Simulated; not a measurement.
SnO₂:
```
CELL_PARAMETERS angstrom
      3.12171     0.00000     0.00000
      0.00000     7.28780     0.00000
      0.00000     0.00000    32.00000
ATOMIC_POSITIONS crystal
  Sn 0.00000 0.00000 0.50000
  Sn 0.50000 0.50000 0.50000
  O  0.50000 0.00000 0.54129
  O  0.50000 0.00000 0.45871
  O  0.00000 0.32005 0.50000
  O  0.00000 0.67995 0.50000
```
The layer is periodic in x and y and isolated along z.

Relaxed with PBE.

Question: Tabulate the total density of states from PBE (plane waves, PAW).

Answer: States/eV per cell of 6 atoms, means over 0.25 eV bins, energy of the bin centre from the Fermi level.

| E (eV) | total |
|---|---|
| -7.85 | 1.44 |
| -7.60 | 2.37 |
| -7.35 | 0.78 |
| -7.10 | 0.85 |
| -6.85 | 0.99 |
| -6.60 | 0.82 |
| -6.35 | 2.08 |
| -6.10 | 2.02 |
| -5.85 | 1.82 |
| -5.60 | 1.99 |
| -5.35 | 2.62 |
| -5.10 | 2.34 |
| -4.85 | 4.39 |
| -4.60 | 2.56 |
| -4.35 | 1.67 |
| -4.10 | 1.87 |
| -3.85 | 4.23 |
| -3.60 | 2.25 |
| -3.35 | 7.91 |
| -3.10 | 4.46 |
| -2.85 | 6.82 |
| -2.60 | 3.72 |
| -2.35 | 2.45 |
| -2.10 | 1.91 |
| -1.85 | 0.98 |
| -1.60 | 1.23 |
| -1.35 | 1.96 |
| -1.10 | 2.75 |
| -0.85 | 4.29 |
| -0.60 | 9.41 |
| -0.35 | 3.53 |
| -0.10 | 3.90 |
| 0.15 | 1.08 |
| 0.40 | 0.86 |
| 0.65 | 0.74 |
| 0.90 | 0.73 |
| 1.15 | 0.80 |
| 1.40 | 0.98 |
| 1.65 | 3.19 |
| 1.90 | 2.17 |
| 2.15 | 4.63 |
| 2.40 | 0.00 |
| 2.65 | 0.00 |
| 2.90 | 0.00 |
| 3.15 | 0.37 |
| 3.40 | 0.81 |
| 3.65 | 0.78 |
| 3.90 | 0.61 |
| 4.15 | 0.59 |
| 4.40 | 0.66 |
| 4.65 | 1.25 |

Space group Pmmm. The layer was typed in or built on a layer type; whether it exists free-standing was not checked. Symmetry was held in the PBE relaxation; its stability against distortions is not shown here. Spin–orbit coupling is left out wherever it is not named.

Potentials: the later of the program's two PAW sets.
